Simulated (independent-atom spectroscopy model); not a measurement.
Calculated for a thin film: kinematic factor at the mean atomic weight, Rutherford cross section in the laboratory frame with L'Ecuyer screening, area = atoms × cross section. Energy loss, isotope splitting and nuclear resonances are left out, resolution is ideal, and atoms about as light as the ion give no peak. Conditions: 1 MeV ⁴He ions, scattering angle 165°.

Task: Every element of the compound shows at least one peak. Which elements are present, and in what ratio?

```
energy (keV)  relative intensity
         764                11.3
         819               100.0
         844                72.6
```

In this model the signal per atom, relative to the largest, is 0.466 for the peak at 764, 0.689 for the peak at 819, 1.00 for the peak at 844.

Result: Nb₃NiSe₆. Assignments: 764 Ni, 819 Se, 844 Nb. Intensity over signal per atom gives Ni 11.3/0.466 ≈ 24, Se 100.0/0.689 ≈ 150, Nb 72.6/1.00 ≈ 73, in the ratio 1 : 6 : 3.
